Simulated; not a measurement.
TaSe₂ in space group P6_3/mmc (No. 194; Ta on 2c, Se on 4f) is relaxed with PBE in a plane-wave PAW code. What lattice parameters of the conventional cell result?

a = 3.471 Å, c = 14.372 Å.

Give the free coordinates with the occupied sites.

In one choice of origin and axes:

```
atom  site  symmetry       x       y       z
----  ----  --------  ------  ------  ------
Ta      2c      -6m2  0.3333  0.6667  0.2500
Se      4f       3m.  0.6667  0.3333  0.1334
```

Is it a metal or does it have a gap at this level?

No gap at this level.

The first step of the workflow began from a Materials Project structure, measured or hypothetical; the Crystallography Open Database files this formula in space group No. 194, but the cells were not matched. Its standing as an ambient phase is unchecked. Symmetry was held in the PBE relaxation; whether a distortion lowers the energy is not shown. The workflow began spin-polarised and lost its moments. A crystal of weakly bound layers computed without a dispersion correction: the cell and the soft elastic constants depend strongly on that. Scalar-relativistic: spin–orbit coupling is off unless named, which matters more the heavier the elements.

Potentials: the later of the program's two PAW sets.
